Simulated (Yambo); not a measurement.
```
CELL_PARAMETERS angstrom
      3.21937     0.00000     0.00000
     -1.60969     2.78806     0.00000
      0.00000     0.00000    16.30000
ATOMIC_POSITIONS crystal
  Se 0.00000 0.00000 0.89684
  Se 0.00000 0.00000 0.10316
  Mo 0.33333 0.66667 0.00000
```

The PBEsol cell relaxed from Materials Project entry mp-1634 was given a biaxial strain of -1.5 % in the plane, and the atoms were relaxed again, with the Coulomb interaction truncated along z.

Task: Where are the main features of Im α from RPA with local fields on PBE bands (Yambo; 24×24×1 mesh, 59 bands, 2 Ry local-field block, 0.2 eV broadening; field along x)?

Result: Peaks at 2.5 eV (11), 3.4 eV (12), 9.9 eV (2.7), heights in brackets (Å). α is the in-plane polarisability per area of the layer, a length; absorbance is 4πω Im α/c. Peak heights and small wiggles depend on the k mesh. Convergence of the RPA response with its 24×24×1 mesh was not tested. No excitonic effects at this level. 

Spin-orbit coupling is not included.

The potentials are those of PseudoDojo's stringent table.
